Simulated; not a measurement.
**Two states of ThMn$_{2}$Si$_{2}$**

```
CELL_PARAMETERS angstrom
-1.97549 1.97549 5.16109
1.97549 -1.97549 5.16109
1.97549 1.97549 -5.16109
ATOMIC_POSITIONS crystal
Si 0.37860 0.37860 0.00000
Si 0.62140 0.62140 0.00000
Th 0.00000 0.00000 0.00000
Mn 0.75000 0.25000 0.50000
Mn 0.25000 0.75000 0.50000
```

Single point with r2SCAN. Cutoff 500 eV, PAW datasets, 6×6×6 Γ-centred k mesh, gaussian filling (width 0.0191 eV).

State A: Mn4 down, Mn5 down (collinear spin). State B: Mn4 up, Mn5 down (collinear spin).

Problem. Which state is lower, and how do they differ?

Solution. State A is lower by 37.9 meV an atom at zero smearing.

```csv
state,free energy (meV/atom),largest moment in a small sphere (μB),net moment (μB/cell),gap on mesh (eV),pressure (GPa),largest force (eV/Å)
A,0.0,2.21,4.23,metal,5.1,0.10
B,37.9,2.90,0.00,metal,12.2,0.50
```

Origin: a database entry at a rescaled volume. Caveats: the k mesh is coarse if the cell is a metal; atoms or cell far from equilibrium.

Timing: of two timed runs behind this (inputs of 5 atoms), the shorter took 2.7 min of wall time and the longer 4 min, on one thread of Intel Xeon 6975P-C (Granite Rapids). The hosts were shared, so the times are rough. The program was a development build.
